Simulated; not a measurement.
# GaSb3 and its competing phases

Computed with DFT PBE, scalar-relativistic, plane waves, PAW. All cells share a 420 eV cutoff and Γ-centred k meshes spaced about 0.3 Å⁻¹ or finer (0.25 for metals, 2π included). No spin polarisation.

The zero of energy is the elements' standard structures at the same level; no fitted shifts are applied.

All energies are static (0 K, no zero-point motion). Spin–orbit coupling, which can matter for Sb, is left out.

The competitors are the elements and 3 reference phases of this chemical system (from databases or known types: Ga3Sb, GaSb, GaSb3), relaxed at the same level; other known phases may be missing.

The candidate was reached from: random cell.

```cif
data_structure
_symmetry_space_group_name_H-M 'Im-3m'
_symmetry_Int_Tables_number 229
_cell_length_a 6.0391
_cell_length_b 6.0391
_cell_length_c 6.0391
_cell_angle_alpha 90.000
_cell_angle_beta 90.000
_cell_angle_gamma 90.000
_cell_volume 220.26
loop_
_atom_site_label
_atom_site_type_symbol
_atom_site_symmetry_multiplicity
_atom_site_Wyckoff_symbol
_atom_site_fract_x
_atom_site_fract_y
_atom_site_fract_z
_atom_site_occupancy
Ga1 Ga 2 a 0.00000 0.00000 0.00000 1
Sb1 Sb 6 b 0.50000 0.00000 0.00000 1
```

Q: Is it stable, and against what?

A: Not stable. Its formation energy is 0.068 eV/atom. The lowest competing mixture at this composition is this:

```json
{"phase": "Sb", "space group": "-", "source": "element", "share of atoms": "0.5000", "ΔE_f (eV/atom)": "-0.0015"}
{"phase": "GaSb", "space group": "F-43m (No. 216)", "source": "COD", "share of atoms": "0.5000", "ΔE_f (eV/atom)": "-0.166"}
```

The lowest database cell of Sb (-0.0015) lies slightly below the reference, hence the non-zero entry.

The mixture lies at -0.084 eV/atom, and the candidate lies 152 meV/atom above it. The candidate matches no cell in the subsets of the Crystallography Open Database and the Materials Project at hand. It is metastable at best. Phonons aren't part of this comparison. It holds Sb–Sb bonds in all directions (shortest 3.02 Å).
